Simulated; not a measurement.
An input:

Input:
```yaml
crystal:
  lattice:
    - [0.0, 3.5753333622, 3.5886748795]
    - [2.5370543955, 0.0, 3.5886748795]
    - [2.5370543955, 3.5753333622, 0.0]
  atoms:
    - { symbol: Ba, position: [0.5, 0.5, 0.5] }
kpoints:
  mp_grid: { grid: [8, 8, 8] }
  band_path:
    path:
      - [[0.0, 0.0, 0.0], [0.5, 0.0, 0.5], [0.5, 0.2490657576, 0.7490657576]]  # Γ-Y-C_0
      - [[0.5, 0.7509342424, 0.2509342424], [0.5, 0.5, 0.0], [0.9983488429, 0.5, 0.4983488429]]  # A_0-Z-B_0
      - [[0.0016511571, 0.5, 0.5016511571], [0.0, 0.5, 0.5], [0.0016635028, 0.5016635028, 0.5]]  # D_0-T-G_0
      - [[0.9983364972, 0.4983364972, 0.5], [0.5, 0.0, 0.5]]  # H_0-Y
      - [[0.0, 0.5, 0.5], [0.0, 0.0, 0.0], [0.5, 0.5, 0.0]]  # T-Γ-Z
      - [[0.0, 0.0, 0.0], [0.5, 0.5, 0.5]]  # Γ-L
    npoints: 7
hamiltonian:
  xc: r2scan
  pseudopotentials: { paw: { folder: ./paw }, kind: paw_fr }
magnetization: { noncollinear: true, spin_orbit: true }
scf:
  n_extra_bands: 12
  convergence: { dr2_threshold: 0.0000000001 }
  occupations: { method: gaussian, width: 0.05 }
output: { eigenvalues: true }
```

Problem. How many symmetry operations and irreducible k-points will the run report?

Solution. 8 operations, 95 of 512 k-points.

Problem. With a cutoff of 500 eV, how many plane waves at Γ?

Solution. 1601.

It took roughly 120 core-seconds on shared server cores.

Space group Fmmm (nearly bcc (W type)). The cell lies within 0.08 Å of space group Im-3m (bcc (W type)), so the lower symmetry may be a remainder of the relaxation. The r²SCAN relaxation kept the symmetry of its start.

Potentials: the earlier of the program's two PAW sets. The files were generated under PBE; for other functionals the program regenerates the frozen cores, and for LDA and PBEsol the local potential too.

The program is a plane-wave DFT code.
